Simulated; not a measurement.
CaMg14ZnO16 — Mg-25 nuclear quadrupole resonance

Cell: a Materials Project structure (computed, not necessarily an observed phase), atoms as given.

Space group Pmmm (No. 47); a = 4.3307, b = 8.5827, c = 8.6134 Å.

| site | Wyckoff | site symmetry | x | y | z |
| --- | --- | --- | --- | --- | --- |
| Ca | 1a | mmm | 0.0000 | 0.0000 | 0.0000 |
| Mg2 | 1c | mmm | 0.0000 | 0.0000 | 0.5000 |
| Mg3 | 1g | mmm | 0.0000 | 0.5000 | 0.5000 |
| Mg4 | 2o | m2m | 0.5000 | 0.7440 | 0.0000 |
| Mg6 | 2p | m2m | 0.5000 | 0.7493 | 0.5000 |
| Mg8 | 2s | mm2 | 0.5000 | 0.0000 | 0.7443 |
| Mg9 | 2t | mm2 | 0.5000 | 0.5000 | 0.7499 |
| Mg12 | 4u | m.. | 0.0000 | 0.7465 | 0.7466 |
| Zn | 1e | mmm | 0.0000 | 0.5000 | 0.0000 |
| O17 | 2q | mm2 | 0.0000 | 0.0000 | 0.7367 |
| O18 | 2r | mm2 | 0.0000 | 0.5000 | 0.7429 |
| O21 | 4v | m.. | 0.5000 | 0.7501 | 0.7510 |
| O25 | 1b | mmm | 0.5000 | 0.0000 | 0.0000 |
| O26 | 1f | mmm | 0.5000 | 0.5000 | 0.0000 |
| O27 | 1d | mmm | 0.5000 | 0.0000 | 0.5000 |
| O28 | 1h | mmm | 0.5000 | 0.5000 | 0.5000 |
| O29 | 2m | m2m | 0.0000 | 0.7384 | 0.0000 |
| O31 | 2n | m2m | 0.0000 | 0.7482 | 0.5000 |

One atom of each set is listed.

All values are calculated (DFT, r2SCAN, plane waves and PAW, scalar-relativistic, 500 eV cutoff, Γ-centred 5×3×3 k-points, Fermi–Dirac smearing 0.02 eV), not measured.

Mg-25: I = 5/2, Q = 199.4 mb (year-2017 value). Static lattice, zero field.

**Question.** Predict the zero-field Mg-25 lines of each site.

**Answer.** For I = 5/2 and η = 0 the lines are 3|C_Q|/20 and twice that; η pulls their ratio below 2. At large η the states mix, and weaker lines appear at sums of the main ones; lines under 5 % of the strongest are left out.

| site | atoms | V_zz (10²¹ V/m²) | C_Q (MHz) | η | line frequencies (MHz) |
| --- | --- | --- | --- | --- | --- |
| Mg2 | 1 | -1.72 | -8.29 | 0.04 | 1.25, 2.49 |
| Mg3 | 1 | 0.56 | 2.69 | 1.00 | 0.711, 0.713, 1.42 |
| Mg4 | 2 | 0.30 | 1.44 | 0.03 | 0.217, 0.433 |
| Mg6 | 2 | -0.23 | -1.10 | 0.09 | 0.167, 0.330 |
| Mg8 | 2 | 0.18 | 0.882 | 0.26 | 0.141, 0.261 |
| Mg9 | 2 | 0.17 | 0.798 | 0.57 | 0.156, 0.227 |
| Mg12 | 4 | -0.24 | -1.14 | 0.51 | 0.214, 0.328 |

At this cell the r2SCAN pressure is -5 GPa, so with r2SCAN the cell would shrink if it were relaxed. The entry's cell may itself be off.

Cost: the run behind this (32 atoms in its input) needed 3.1 min of wall time on one thread of Intel Xeon Platinum 8488C (Sapphire Rapids). Launch command: `dft run input.yaml --threads 1 --pin off --max-ram 2560MiB --backend cpu --events-out ev --progress --plain --runs-dir out`. The host was shared, and the program was a development build.
